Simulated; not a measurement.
Pressure against volume in NaB4

The cell was found from a structure generator's guess, not taken from experiment.

The calculation used an electronic-structure code, DFT PBE, scalar-relativistic, plane waves, PAW. Plane waves to 420 eV, an 8×8×6 mesh through Γ for the 10-atom cell and 0.10 eV Gaussian smearing; no spin polarisation.

```xyz
10
Lattice="3.0676 -3.4137 0.0000 3.0676 3.4137 0.0000 -3.0661 0.0000 4.9850" Properties=species:S:1:pos:R:3 pbc="T T T"
Na    1.1555    2.8566    2.8365
Na    2.6885   -2.8566    0.3440
B     1.1262   -0.9724    3.8625
B     1.9033   -0.6127    1.1738
B     1.3490    0.1869    2.4750
B     0.7633   -1.4173    2.1175
B    -0.1841   -0.1869    4.9675
B    -0.7697    1.4173    4.6100
B     0.3702    0.6127    3.6663
B     2.6593    0.9724    1.3700
```

The cell was set to several volumes, with shape and atoms relaxed at each where symmetry leaves them free. Pressure is positive in compression, and energies count from the lowest row. No row has a gap on its mesh.

| row | V (Å³/atom) | P (GPa) | ΔE (meV/atom) |
| --- | --- | --- | --- |
| 1 | 9.188 | 15.22 | 54.7 |
| 2 | 9.501 | ? | ? |
| 3 | 9.814 | 6.71 | 12.4 |
| 4 | 10.127 | 3.13 | 3.0 |
| 5 | 10.441 | -0.02 | 0.0 |
| 6 | 10.754 | -2.74 | 2.7 |
| 7 | 11.067 | -5.11 | 10.5 |
| 8 | 11.485 | -7.72 | 27.3 |

Question: Find B = −V·ΔP/ΔV from rows 4 and 6 and from rows 1 and 3, and from the two its slope B′ and its value B0 at zero pressure.

Answer: Rows 4 and 6 give −(10.127 + 10.754)/2 × (-2.74 − (3.13))/(10.754 − 10.127) = 97.7 GPa at a mean pressure of 0.19 GPa. Rows 1 and 3 give −(9.188 + 9.814)/2 × (6.71 − (15.22))/(9.814 − 9.188) = 129.2 GPa at a mean pressure of 10.96 GPa. So B′ = (129.2 − 97.7)/(10.96 − (0.19)) = 2.92 and B0 = 97.7 − 2.92 × (0.19) = 97.1 GPa. A third-order Birch–Murnaghan fit to all the energies gives B0 = 96.7 GPa and B′ = 3.4.

Question: Estimate the pressure and energy of row 2.

Answer: From row 5, V0 = 10.441 × (1 + (-0.02)/97.1) = 10.439 Å³/atom. Murnaghan's form P = (B0/B′)·[(V0/V)^B′ − 1] gives (97.1/2.92) × [(10.439/9.501)^2.92 − 1] = 10.52 GPa; the computed pressure is 10.73 GPa, so the estimate is off by -0.21 GPa. The work of compression from row 3, with the mean of the two pressures, gives ΔE = 12.4 + (10.52 + 6.71)/2 × (9.814 − 9.501)/160.2 × 1000 = 29.2 meV/atom (1 eV/Å³ = 160.2 GPa); the computed value is 29.4 meV/atom.

All volumes keep the k mesh of the relaxed cell. A later test with randomly moved atoms came back to the same energy, though modes that don't fit the test's cell weren't probed.

Run times: 9 of the runs behind this (inputs of 10 atoms; 1 unconverged or failed) lasted 3.6 to 5.6 min of wall time each (median 4.3 min), on one thread of Arm Neoverse V1. Among them: PBE cell relaxation, 4.3 min; PBE fixed-volume relaxation (7 runs), 3.6 to 5.6 min each. Launch command: `dft run input.yaml --threads 1 --pin off --max-ram 2560MiB --backend cpu --events-out ev --progress --plain --runs-dir out`. Each time covers all that its run computed. The hosts were shared with other jobs. The program was a development build.
